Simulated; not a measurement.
A run. Input:

Input:
```yaml
crystal:
  lattice:
    - [2.9349968719, 0.0, 0.0]
    - [-1.467498436, 2.5417818511, 0.0]
    - [0.0, 0.0, 2.8565613877]
  atoms:
    - { symbol: Nb, position: [0.6666666667, 0.3333333333, 0.5] }
    - { symbol: N, position: [0.3333333333, 0.6666666667, 0.0] }
kpoints:
  mp_grid: { grid: [16, 16, 14] }
basis: { xc_grid: 2, fft_grid_basis: typed }
hamiltonian:
  xc: pbesol
  pseudopotentials: { kind: paw }
scf:
  occupations: { method: gaussian, width: 0.05 }
checkpoint: { read: metal.run }
output: { write_density: true, elf: true, volumetric_format: npy }
```

Output (shortened):

```
Pseudopotential: Nb, paw, valence charge 13
Pseudopotential: N, paw, valence charge 5
Functional definition: PBEsol
Crystal: 2 atoms, lattice volume = 21.310 Å³
Basis set: ecut = 420 eV, 405 PW (Γ), exchange–correlation on 40×40×40 points (8 copies of the dense FFT grid, shifted against one another)
Bands: 17, of which v1, the nominal top of the filled ones, is band 9 counted from 1 (8 counted from 0)
Symmetry: 12 space group operations
Space group: P-6m2 (ITA 187), of the structure as read, at distance tolerance 2.8e-5 Å
k-points: 240 of 3584 (time reversal used)
Stability of the state it starts from, as read at its close in the unpolarized treatment …
iter 1 solved again at ethr=2.52e-8 eV; its pass at ethr=3.10e-3 eV (dr2=4.54e-6 eV) is discarded
SCF iter   1: F=—  HF=-4876.582345 eV  |F-HF|=—  |Δ(HF+E_count)|=         —  Δρ=3.75e-7  dr2=1.34e-11  ethr=2.52e-8  ⟨swp⟩=3.2  Hψ=32167  notcnv=0
preconditioner: auto → none
SCF iter   2: F=-4876.582345 eV  HF=-4876.582345 eV  |F-HF|=0.00e0  |Δ(HF+E_count)|=  4.55e-10  Δρ=1.63e-7  dr2=2.07e-12  ethr=1.00e-12  ⟨swp⟩=5.2  Hψ=13701  notcnv=0
SCF 1 converged in 2 iterations: F = -4876.582345 eV  dr2 = 2.07e-12
SCF converged after 2 iterations
Free energy (F): -4876.582345 eV
Harris-Foulkes:  -4876.582345 eV  (|F-HF|=0.00e0)
Internal energy: -4876.582041 eV  (E = F + TS)
E sigma→0 (E₀):  -4876.582193 eV
Entropy (-TS):   -0.000304 eV (-0.152 meV/atom)
Fermi energy:    19.319092 eV
--- Per-component energies (eV) ---
  E_band       = -15.796460
  E_kinetic    = 527.976383
  E_local      = -738.115446  (includes V_loc(G=0)·N_el)
  E_nonlocal   = 164.865013
  E_hartree    = 223.631547
  E_xc         = -235.764518
  E_vxc        = -290.891458  (∫ρ·V_xc dr)
  E_paw        = -3139.450638  (= ΣΔE_a)
  E_vpaw       = -126.894127  (= ΣTr[D̂ρ^β])
  E_aug_tail   = 0.000094  (compensation charges beyond the density's cutoff)
  E_ewald      = -1679.941284
  E_core_change = 0.216808  (= ΣΔE_core)
  E_smearing   = -0.000304  (= −TS)
  E_closure    = 0.000000  (closes the sum)
  Σ components = -4876.582345   (vs F -4876.582345, Δ=0.00e0)
  [band-id]    e_kinetic+e_local+e_nonlocal+2·e_hartree+e_vxc+e_vpaw+e_augmentation_tail = -15.796447   (vs E_band -15.796460, Δ=1.37e-5)
--- Band table (eV; the first three rows and the last of 240) ---
  k-point 0: bands = ["-36.0480", "-11.7881", "-11.5614", "-11.5614", "2.5965", "14.9932", "14.9932", "15.4014", "16.9474", "22.6026", "22.6026", "22.7936", "22.7936", "22.8050", "32.8144", "35.4686", "35.4686"]
  k-point 1: bands = ["-36.0419", "-11.8537", "-11.5561", "-11.5561", "2.6996", "15.0343", "15.0343", "15.1653", "17.1475", "21.8411", "21.8411", "22.9520", "23.3788", "23.3788", "33.0559", "35.5437", "35.5437"]
  k-point 2: bands = ["-36.0248", "-12.0338", "-11.5413", "-11.5413", "2.9917", "14.5562", "15.1510", "15.1510", "17.7047", "20.9708", "20.9708", "23.3533", "23.7217", "23.7217", "33.7124", "35.8944", "35.8944"]
  k-point 239: bands = ["-35.7396", "-12.5866", "-12.3190", "-12.1497", "4.0628", "11.4538", "13.2913", "16.0793", "19.0699", "23.1941", "23.7754", "25.3251", "26.4845", "30.7064", "30.8886", "31.6028", "33.3229"]
```

Cost: about 4 core-seconds (a rough figure) on shared cores.

The first step of the workflow began from a Materials Project structure, measured or hypothetical; the Crystallography Open Database files this formula in space group No. 187, but the cells were not matched. It is not the phase usual at ambient conditions (space group No. 225). Symmetry was held in the PBEsol relaxation; its stability against distortions is not shown here. The run is not spin-polarised. Scalar-relativistic: spin–orbit coupling is off unless named, which matters more the heavier the elements.

Potentials: the later of the program's two PAW sets.

The program is a plane-wave DFT code.
